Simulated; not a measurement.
The relaxed structure here is a generated cell of Te2Mo: the first start was made by placing the elements on the sites of a structure type, and the end was not matched to a known phase here, so it may be hypothetical. Known forms of Te2Mo include space group No. 194.

One stationary structure of Te₂Mo. Space group Fm-3m (No. 225), AFLOW prototype AB2_cF12_225_a_c (C1, as in CaF2). The numbers are results of PBE (plane waves to 420 eV, PAW, scalar-relativistic), not measurements.

Space group Fm-3m (No. 225); a = b = c = 6.658 Å, α = β = γ = 90.00°

| atom | site | symmetry | x | y | z |
|---|---|---|---|---|---|
| Mo | 4a | m-3m | 0.0000 | 0.0000 | 0.0000 |
| Te | 8c | -43m | 0.2500 | 0.2500 | 0.2500 |
(The calculation used a cell of 3 atoms; values per cell refer to that cell.)

```json
{
  "volume_per_atom": "24.59 Å³",
  "density": "7.90 g/cm³",
  "band_gap": "zero (metallic)",
  "Density of states at the Fermi level": "about 1.6 states/eV/atom (0.05 eV Fermi–Dirac broadening, 12×12×12 k-mesh)",
  "shortest_distances": "Mo–Te 2.88 Å; Te–Te 3.33 Å",
  "k-mesh": "12×12×12"
}
```

Band energies at high-symmetry points (eV from the Fermi level; labels of this space group; no spin-orbit coupling), from −5 eV up to 2.9 eV:

```csv
point,energies
Γ,-4.87 -4.87 -4.87 -0.68 -0.68 0.21 0.21 0.21
X,-4.61 -4.61 -1.68 -1.68 -0.80 -0.12 1.27 2.35
U,-4.66 -4.30 -2.27 -1.59 -0.26 0.01 1.18 1.41
K,-4.66 -4.30 -2.27 -1.59 -0.26 0.01 1.18 1.41
L,-4.02 -4.02 -3.20 -2.47 -2.47 -2.26 -0.41 -0.41 1.28
W,-3.01 -3.01 -1.61 -0.28 0.21 1.64 1.64 1.83
```

No spin polarisation in the result. A magnetic state may lie lower.

The run could not lose the symmetry of its start: the end is stationary, and may be a saddle point rather than a minimum.

All atoms sit on sites fixed by symmetry, so only the cell could relax.
